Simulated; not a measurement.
# Is this TaAl5N6 stable against decomposition?

Theory: DFT PBE, scalar-relativistic, plane waves, PAW. All cells share a 420 eV cutoff and Γ-centred k meshes spaced at most about 0.3 Å⁻¹ (about 0.25 or finer for metals, 2π included). No spin polarisation.

Energies over the elements count from the elements' standard structures at the same level (N₂ as a molecule), with no fitted energy shifts.

These are static total energies at zero pressure. Spin–orbit coupling, which can matter for Ta, is left out.

The competitors are the elements and 11 reference phases of this chemical system (from databases or known types, among them AlN, Ta2Al, Ta2N, Ta3N, Ta3N5, Ta4N3, Ta4N5, Ta5Al3), relaxed at the same level; other known phases may be missing.

The candidate was reached from: Ta and Al ordered on tungsten carbide sites.

```
CELL_PARAMETERS angstrom
2.86728 0.00000 0.00000
-1.43364 2.48314 0.00000
0.00000 0.00000 15.83853
ATOMIC_POSITIONS crystal
Ta 0.00000 0.00000 0.50000
Al 0.00000 0.00000 0.67370
Al 0.00000 0.00000 0.83695
Al 0.00000 0.00000 0.00000
Al 0.00000 0.00000 0.16305
Al 0.00000 0.00000 0.32630
N 0.66667 0.33333 0.59193
N 0.66667 0.33333 0.75413
N 0.66667 0.33333 0.91804
N 0.66667 0.33333 0.08196
N 0.66667 0.33333 0.24587
N 0.66667 0.33333 0.40807
```

Problem. Where does it stand against these competitors?

Solution. Not stable. Its formation energy is -0.647 eV/atom. The lowest competing mixture at this composition is this:

```json
{"phase": "AlN", "space group": "P6_3mc (No. 186)", "source": "COD", "share of atoms": "0.8333", "ΔE_f (eV/atom)": "-1.368"}
{"phase": "TaN", "space group": "P-62m (No. 189)", "source": "Materials Project", "share of atoms": "0.1667", "ΔE_f (eV/atom)": "-1.164"}
```

The mixture lies at -1.334 eV/atom, and the candidate lies 0.69 eV/atom above it. The candidate matches no cell in the subsets of the Crystallography Open Database and the Materials Project at hand. A phase this far over the hull is unlikely to be made.
